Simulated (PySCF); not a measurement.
**Data sheet of the cation SiH⁺ (SMILES [SiH+], charge +1, singlet)**

| quantity | value | level | conditions |
|---|---|---|---|
| highest occupied level | -16.74 eV | CAM-B3LYP/def2-TZVPD, PySCF | [1] |
| highest occupied level | -14.28 eV | PBE/def2-TZVPD, PySCF | [2] |
| highest occupied level | -14.50 eV | r2SCAN/def2-TZVPD, PySCF | [2] |
| highest occupied level | -14.48 eV | r2SCAN/def2-TZVPD, PySCF | [1] |
| highest occupied level | -17.77 eV | ωB97X/def2-TZVPD, PySCF | [2] |
| mean static polarisability | 20.7 bohr³ | CAM-B3LYP/def2-TZVPD, PySCF | [1] |
| mean static polarisability | 20.7 bohr³ | PBE/def2-TZVPD, PySCF | [2] |
| mean static polarisability | 20.9 bohr³ | r2SCAN/def2-TZVPD, PySCF | [1] |
| mean static polarisability | 20.8 bohr³ | r2SCAN/def2-TZVPD, PySCF | [2] |
| mean static polarisability | 20.7 bohr³ | ωB97X/def2-TZVPD, PySCF | [2] |
| orbital gap | 7.40 eV | CAM-B3LYP/def2-TZVPD, PySCF | [1] |
| orbital gap | 2.75 eV | PBE/def2-TZVPD, PySCF | [2] |
| orbital gap | 3.17 eV | r2SCAN/def2-TZVPD, PySCF | [1] |
| orbital gap | 3.18 eV | r2SCAN/def2-TZVPD, PySCF | [2] |
| orbital gap | 9.59 eV | ωB97X/def2-TZVPD, PySCF | [2] |

[1] gas phase, geometry PBE-D3(BJ)/def2-TZVPD. [2] gas phase, geometry r2SCAN-D4/def2-TZVPD.

Levels differ between rows, so values are not all on one footing.
